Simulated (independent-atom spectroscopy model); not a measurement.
**X-ray reflectivity of TiO₂ / Si**

Model calculation of the specular X-ray reflectivity by Parratt recursion with Névot-Croce roughness and Henke factors; no beam divergence or background; θ is the grazing angle of incidence, not 2θ. Photon energy 8047.8 eV; layers from the top.

| layer | density (g/cm³) | thickness (nm) | roughness of its top (nm) |
| --- | --- | --- | --- |
| TiO₂ | 4.02 | 44 | 0.22 |
| Si | 2.33 | substrate | 0.86 |

(θ (°), log₁₀ R): (0.070, -0.01), (0.090, -0.01), (0.110, -0.02), (0.130, -0.02), (0.150, -0.03), (0.170, -0.03), (0.190, -0.04), (0.210, -0.05), (0.230, -0.06), (0.250, -0.08), (0.270, -0.13), (0.290, -0.35), (0.310, -0.73), (0.330, -0.85), (0.350, -1.41), (0.370, -1.17), (0.390, -1.31), (0.410, -1.82), (0.430, -1.73), (0.450, -1.58), (0.470, -1.82), (0.490, -2.26), (0.510, -2.10), (0.530, -1.95), (0.550, -2.11), (0.570, -2.52), (0.590, -2.50), (0.610, -2.28), (0.630, -2.32), (0.650, -2.63), (0.670, -2.87), (0.690, -2.64), (0.710, -2.54), (0.730, -2.70), (0.750, -3.02), (0.770, -3.03), (0.790, -2.83), (0.810, -2.82), (0.830, -3.03), (0.850, -3.29), (0.870, -3.18), (0.890, -3.03), (0.910, -3.08), (0.930, -3.31), (0.950, -3.47), (0.970, -3.33), (0.990, -3.23), (1.010, -3.31), (1.030, -3.54), (1.050, -3.62)

The reflectivity stays below one half from 0.29° on. Away from its ends the grid shows 8 minima deeper than 0.02 in log₁₀ R, and log₁₀ R is -3.6 at 1.05°.
